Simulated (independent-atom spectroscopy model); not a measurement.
Calculated: specular X-ray reflectivity by Parratt recursion with Névot-Croce roughness and Henke factors; no beam divergence or background; θ is the grazing angle of incidence, not 2θ. Photon energy 8047.8 eV (λ = 1.5406 Å).

Question: A film of Si lies on SiC (density 3.21 g/cm³, roughness 0.88 nm). What thickness, density and surface roughness give this curve?

(θ (°), log₁₀ R): (0.100, -0.01), (0.150, -0.02), (0.200, -0.03), (0.250, -0.08), (0.300, -1.98), (0.350, -3.23), (0.400, -2.46), (0.450, -2.35), (0.500, -2.40), (0.550, -2.55), (0.600, -2.76), (0.650, -3.04), (0.700, -3.40), (0.750, -3.88), (0.800, -4.41), (0.850, -4.50), (0.900, -4.27), (0.950, -4.15), (1.000, -4.13), (1.050, -4.19), (1.100, -4.33), (1.150, -4.53), (1.200, -4.80), (1.250, -5.15), (1.300, -5.53), (1.350, -5.74), (1.400, -5.69), (1.450, -5.59), (1.500, -5.57), (1.550, -5.61), (1.600, -5.71), (1.650, -5.88), (1.700, -6.10), (1.750, -6.37), (1.800, -6.66), (1.850, -6.90), (1.900, -7.00), (1.950, -7.01), (2.000, -7.02), (2.050, -7.07), (2.100, -7.17), (2.150, -7.31), (2.200, -7.50), (2.250, -7.72), (2.300, -7.97), (2.350, -8.19), (2.400, -8.36), (2.450, -8.47), (2.500, -8.55), (2.550, -8.64), (2.600, -8.75), (2.650, -8.89)

Answer: The curve was made with thickness 8.32 nm, density 2.03 g/cm³ and roughness 0.74 nm. In a fit the fringe spacing fixes the thickness, the fringe contrast the density (the film is lighter than the substrate, whose critical angle can dominate), and the decay at high angle the roughness. Three successive clear minima on this grid, from 0.35° to 1.35°, give λ/(2Δsin θ) ≈ 8.8 nm without a refraction correction.
